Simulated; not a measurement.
The elements of this relaxed trial crystal are hidden behind letters.

```
lattice vectors (Å)
   3.0633    0.0000    0.0000
   0.0000    4.3279    0.0000
   0.0000    0.0000    6.1445
fractional positions
X 0.5000 0.5000 0.2521
X 0.0000 0.0000 0.5000
X 0.5000 0.5000 0.7479
Z 0.0000 0.0000 0.0000
Q 0.0000 0.5000 0.5000
Q 0.5000 0.0000 0.7500
Q 0.0000 0.5000 0.0000
Q 0.5000 0.0000 0.2500
```

The calculation used DFT PBE, scalar-relativistic, plane waves, PAW. Cutoff 420 eV, Γ-centred 12×10×6 mesh (8-atom cell), Gaussian smearing of 0.10 eV, no spin polarisation.

```
Space group                                : Pmmm (No. 47)
Conventional cell                          : a = 3.063 Å, b = 4.328 Å, c = 6.145 Å
Volume per atom                            : 10.18 Å³
Density                                    : 7.65 g/cm³
Energy over the elements                   : −0.67 eV/atom
Gap on the 12×10×6 mesh of the 8-atom cell : 0 eV (a metal)
```

Energies are uncorrected and count from the elements' standard states at the same level.

Q: X is a d-block element of period 4, Z is a d-block element of period 6 and Q is a p-block element of period 2. Which elements are they?

A: X = Ti, Z = W, Q = C, so the formula is Ti3WC4. Density times volume gives a mean mass of 7.65 × 10.18/1.6605 = 46.9 u per atom, and this set has 46.9 u. Ti on a site of symmetry mm2 has 6 C at 2.16–2.18 Å, 8 Ti at 3.05–3.10 Å and 4 W at 3.07 Å; around W lie 6 C at 2.16–2.17 Å, 2 W at 3.06 Å and 10 Ti at 3.07 Å; around C on a site of symmetry mmm lie 6 Ti at 2.16 Å; 3 more sites not described. Other sets within the hints have nearly the same mass, so mass alone doesn't settle it; this one was computed.

Spin–orbit coupling, which can matter for W, is left out. Symmetry constrained the relaxation, so the result can be a saddle point. Another cell of Ti3WC4 relaxed alike, in I4/mmm, lies 12 meV/atom lower, so this cell isn't the stable form at this level.

Wall time of the runs with 8 atoms in the input, where recorded: PBE single point (2 runs), 16 to 57 s each; PBE cell relaxation (3 runs), 2.1 to 4.9 min each. They ran on one thread of AMD EPYC (Zen 3). Launch command: `dft run input.yaml --threads 1 --pin off --max-ram 2560MiB --backend cpu --events-out ev --progress --plain --runs-dir out`. This isn't a like-for-like benchmark. The hosts were shared, so the times are rough. The program was a development build.
